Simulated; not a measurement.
## Is this BeZnF4 stable against decomposition?

These are results of DFT PBE, scalar-relativistic, plane waves, PAW, not measurements. All cells share a 420 eV cutoff and Γ-centred k meshes spaced at most about 0.3 Å⁻¹ (2π included). No spin polarisation.

Energies over the elements count from the elements' standard structures at the same level (F₂ as a molecule), with no fitted energy shifts.

Temperature and zero-point effects are left out.

The competitors are the elements and 2 reference phases of this chemical system (from databases or known types: BeF2, ZnF2), relaxed at the same level; other known phases may be missing.

The candidate was reached from: 4-connected net, bridging atoms on its edges.

```cif
data_structure
_symmetry_space_group_name_H-M 'F-43m'
_symmetry_Int_Tables_number 216
_cell_length_a 8.0315
_cell_length_b 8.0315
_cell_length_c 8.0315
_cell_angle_alpha 90.000
_cell_angle_beta 90.000
_cell_angle_gamma 90.000
_cell_volume 518.06
loop_
_atom_site_label
_atom_site_type_symbol
_atom_site_symmetry_multiplicity
_atom_site_Wyckoff_symbol
_atom_site_fract_x
_atom_site_fract_y
_atom_site_fract_z
_atom_site_occupancy
Be1 Be 4 d 0.25000 0.25000 0.75000 1
Zn1 Zn 4 b 0.50000 0.00000 0.00000 1
F1 F 16 e 0.63767 0.13767 0.13767 1
```

Task: Into what would it decompose?

Result: Its formation energy is -2.716 eV/atom. The lowest competing mixture at this composition is this:

| phase | space group | source | share of atoms | ΔE_f (eV/atom) |
| --- | --- | --- | --- | --- |
| BeF2 | P3_121 (No. 152) | Materials Project | 0.5000 | -3.252 |
| ZnF2 | P4_2/mnm (No. 136) | Materials Project | 0.5000 | -2.293 |

The mixture lies at -2.772 eV/atom, and the candidate lies 56 meV/atom above it (57 meV/atom from unrounded values). The candidate matches no cell in the subsets of the Crystallography Open Database and the Materials Project at hand. Checks: imaginary modes on a 2×2×2 q mesh (to 62i cm⁻¹). So it is a saddle point, neither stable nor metastable.
